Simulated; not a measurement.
The computed numbers are results of LDA, scalar-relativistic (no spin polarisation) in a plane-wave PAW code at 600 eV, Γ-centred 6×6×6 mesh, 0.05 eV Gaussian smearing. The datasets are the program's generated set soft_2.

A crystal of composition XIn3, relaxed at this level of theory, gives this pattern between 10° and 80°.

Cu Kα1 powder pattern (kinematic, no thermal factors).
```csv
2θ (°),relative intensity
17.83,8
25.32,7
31.15,100
36.12,51
40.56,5
44.63,4
52.01,35
55.42,3
58.70,2
61.87,42
64.95,12
67.95,1
70.90,2
76.63,6
79.45,2
```

Problem. Which lattice and cell does the pattern come from?

Solution. Cubic, space group Pm-3m (No. 221), a = 4.970 Å, b = 4.970 Å, c = 4.970 Å, α = 90.00°, β = 90.00°, γ = 90.00°. The line positions fix the lattice at most, not the space group, and lines under 1 % of the strongest aren't listed; this is the group of the computed cell.

A compound XIn3 has these computed properties.

- Band gap: zero (metallic)
- Density of states at the Fermi level: 0.75 states/(eV·atom)
- Formation energy from the elements (0 K, uncorrected): -0.16 eV/atom
- Bulk modulus (Birch–Murnaghan): 37 GPa
- Pressure derivative B0′: 4.9

Sites: X on 1a, In on 3c.

Problem. Which element is X?
A. Fr
B. Ac
C. Th
D. Ra

Solution. D. X is Ra, so the compound is RaIn3.

The structure was built from a prototype; whether the compound forms in it isn't claimed.

Spin–orbit coupling, which matters for such heavy elements, is left out.

Cost: 5 of the runs behind this (LDA single point; inputs of 4 atoms) took 5.2 to 16 s of wall time each (median 5.4 s), on 4 threads (processor not recorded). The program was a development build.
